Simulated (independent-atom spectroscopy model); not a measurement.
## X-ray reflectivity of La₂O₃ / InP

Calculated: specular X-ray reflectivity by Parratt recursion with Névot-Croce roughness and Henke factors; no beam divergence or background; θ is the grazing angle of incidence, not 2θ. Photon energy 6930.3 eV; layers from the top.

| layer | density (g/cm³) | thickness (nm) | roughness of its top (nm) |
| --- | --- | --- | --- |
| La₂O₃ | 5.69 | 15.2 | 0.85 |
| InP | 4.81 | substrate | 0.4 |

(θ (°), log₁₀ R): (0.100, -0.05), (0.150, -0.08), (0.200, -0.11), (0.250, -0.16), (0.300, -0.24), (0.350, -0.47), (0.400, -0.83), (0.450, -1.23), (0.500, -1.63), (0.550, -1.87), (0.600, -2.00), (0.650, -2.15), (0.700, -2.37), (0.750, -2.63), (0.800, -2.86), (0.850, -2.95), (0.900, -3.00), (0.950, -3.09), (1.000, -3.27), (1.050, -3.52), (1.100, -3.76), (1.150, -3.85), (1.200, -3.85), (1.250, -3.88), (1.300, -4.02), (1.350, -4.26), (1.400, -4.57), (1.450, -4.76), (1.500, -4.71), (1.550, -4.65), (1.600, -4.71), (1.650, -4.91), (1.700, -5.27), (1.750, -5.70), (1.800, -5.70), (1.850, -5.49), (1.900, -5.43), (1.950, -5.54), (2.000, -5.84), (2.050, -6.42), (2.100, -7.15), (2.150, -6.50), (2.200, -6.21), (2.250, -6.18), (2.300, -6.35), (2.350, -6.76), (2.400, -7.70), (2.450, -7.77), (2.500, -7.06), (2.550, -6.86), (2.600, -6.89), (2.650, -7.09), (2.700, -7.48), (2.750, -7.88), (2.800, -7.73), (2.850, -7.50), (2.900, -7.44), (2.950, -7.51), (3.000, -7.69), (3.050, -7.92)

The reflectivity stays below one half from 0.35° on. Away from its ends the grid shows 5 minima deeper than 0.02 in log₁₀ R, and log₁₀ R is -7.9 at 3.05°.
